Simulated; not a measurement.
CdSiP₂:
```yaml
crystal:
  lattice:
    - [-2.82206, 2.82206, 5.24987]
    - [2.82206, -2.82206, 5.24987]
    - [2.82206, 2.82206, -5.24987]
  atoms:
    - { symbol: Cd, position: [0.75000, 0.25000, 0.50000] }
    - { symbol: Cd, position: [0.00000, 0.00000, 0.00000] }
    - { symbol: Si, position: [0.25000, 0.75000, 0.50000] }
    - { symbol: Si, position: [0.50000, 0.50000, 0.00000] }
    - { symbol: P, position: [0.16768, 0.12500, 0.54268] }
    - { symbol: P, position: [0.58232, 0.62500, 0.45732] }
    - { symbol: P, position: [0.37500, 0.83232, 0.95732] }
    - { symbol: P, position: [0.87500, 0.41768, 0.04268] }
```

Relaxed with PBEsol.

Q: Give charges and volumes of the independent atoms from Bader basins, PBEsol (plane waves, PAW).

A: 

| atom | Bader charge (e) | Bader volume (Å³) |
|---|---|---|
| Cd1 | +0.53 | 21.1 |
| Si3 | +1.89 | 9.9 |
| P5 | -1.21 | 26.3 |

Space group I-42d (chalcopyrite). The cell was relaxed with PBEsol under the symmetry of its start.

Potentials: the later of the program's two PAW sets.
